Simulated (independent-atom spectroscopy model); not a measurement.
## X-ray reflectivity of Si₃N₄ / SrTiO₃

Simulated: specular X-ray reflectivity by Parratt recursion with Névot-Croce roughness and Henke factors; no beam divergence or background; θ is the grazing angle of incidence, not 2θ. Photon energy 10000 eV; layers from the top.

```tsv
layer	density (g/cm³)	thickness (nm)	roughness of its top (nm)
Si₃N₄	3.07	8.71	0.2
SrTiO₃	5.12	substrate	0.83
```

```
θ (°)  log₁₀ R
  0.1    -0.01
 0.15    -0.01
  0.2    -0.02
 0.25    -0.26
  0.3    -3.21
 0.35    -2.00
  0.4    -1.96
 0.45    -2.11
  0.5    -2.39
 0.55    -2.77
  0.6    -3.25
 0.65    -3.60
  0.7    -3.51
 0.75    -3.39
  0.8    -3.38
 0.85    -3.48
  0.9    -3.65
 0.95    -3.89
    1    -4.13
 1.05    -4.25
  1.1    -4.26
 1.15    -4.23
  1.2    -4.25
 1.25    -4.32
  1.3    -4.43
 1.35    -4.57
  1.4    -4.68
 1.45    -4.76
  1.5    -4.80
 1.55    -4.83
  1.6    -4.88
 1.65    -4.93
  1.7    -5.01
 1.75    -5.09
  1.8    -5.16
 1.85    -5.22
  1.9    -5.27
 1.95    -5.32
    2    -5.36
 2.05    -5.42
```

The reflectivity stays below one half from 0.3° on. Away from its ends the grid shows 3 minima deeper than 0.02 in log₁₀ R, and log₁₀ R is -5.4 at 2.05°.
